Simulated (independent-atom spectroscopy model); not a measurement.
Calculated thin-foil intensities (RBEB ionisation, xraylib yields and rates) for an ideal detector. Only a fixed set of main lines is modelled (Kα, Kβ; from Sc Lℓ, Lη, Lα, Lβ1-4,6,15, Lγ1-3; from Gd Mα and Mβ, which are rough), and Siegbahn partners within 80 eV are merged at their weighted mean. Lines under 0.5 % are left out. Conditions: 200 keV beam, spectrum up to 20 keV.

Question: Which composition gives this spectrum?

```
energy (keV)  relative intensity
       1.120                 2.7
       1.155                 1.0
       1.282                58.6
       1.317                24.8
       1.384                 3.5
       3.690               100.0
       4.013                12.6
      10.532                48.0
      11.724                 7.0
```

In this model the signal per atom, relative to the largest, is 0.977 for the peak at 1.282, 1.00 for the peak at 3.690.

A. CaAs₃
B. Ca₅As₃
C. Ca₂As₃
D. Ca₁₀As₃

Answer: B. Assignments: 1.120 As Lℓ, 1.155 As Lη, 1.282 As Lα1,2, 1.317 As Lβ1, 1.384 As Lβ3,4, 3.690 Ca Kα1,2, 4.013 Ca Kβ1,3, 10.532 As Kα1,2, 11.724 As Kβ1,3. Intensity over signal per atom gives As 58.6/0.977 ≈ 60, Ca 100.0/1.00 ≈ 100, in the ratio 3 : 5.
